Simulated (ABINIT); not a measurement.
ABINIT input for N2, PBE with JTH PAW datasets:

```
pp_dirpath "./pseudo"
pseudos "N.GGA_PBE-JTH.xml"

acell 3*1.0 angstrom
rprim
    4.167229981202     0.000000000000     0.000000000000
   -2.083614990601     3.608927027133     0.000000000000
    0.000000000000     0.000000000000     7.006000000000
ntypat 1
znucl 7
natom 4
typat 1 1 1 1
xred
    0.333333000000     0.666667000000     0.328930000000
    0.666666333333     0.333333666667     0.671070000000
    0.666666333333     0.333333666667     0.828930000000
    0.333333000000     0.666667000000     0.171070000000
tolsym 1e-5
chksymtnons 0
chkprim 0

ecut 25
pawecutdg 50
pawovlp 20
ngkpt 6 6 3
nshiftk 1
shiftk 0 0 0
nband 13
occopt 7
tsmear 0.001
diemac 8
tolvrs 1e-10
nstep 90

nucefg 2
quadmom 0.0204
nucfc 1
prtwf 0
prtden 0
prteig 0
prtebands 0
prtgsr 0
```

Geometry: a computed entry of the Materials Project; it was not checked against measured cells. It is N2 in P6₃/mmc; whether this form has been observed was not checked. Stability against distortions was not tested. Forces on the atoms reach 0.37 eV/Å at this level.

Each row changes or adds one setting. The quadmom values are sizes without sign and don't touch the SCF cycle. The limit is 90 steps.  

```
setting typed    SCF steps  k-points  converged
---------------  ---------  --------  ---------
as in the input         11        14        yes
diemac = 16             12        14        yes
diemac = 4              10        14        yes
diemac = 40             12        14        yes
diemix = 1.0            10        14        yes
iscf = 12               21        14        yes
iscf = 13               13        14        yes
iscf = 7                15        14        yes
kptopt = 2              11        56        yes
nline = 1               38        14        yes
npulayit = 12           11        14        yes
```

Fewest SCF steps among converged rows: 10 (diemac = 4, diemix = 1.0); most steps: 38 (nline = 1). Steps of different solvers differ in work.
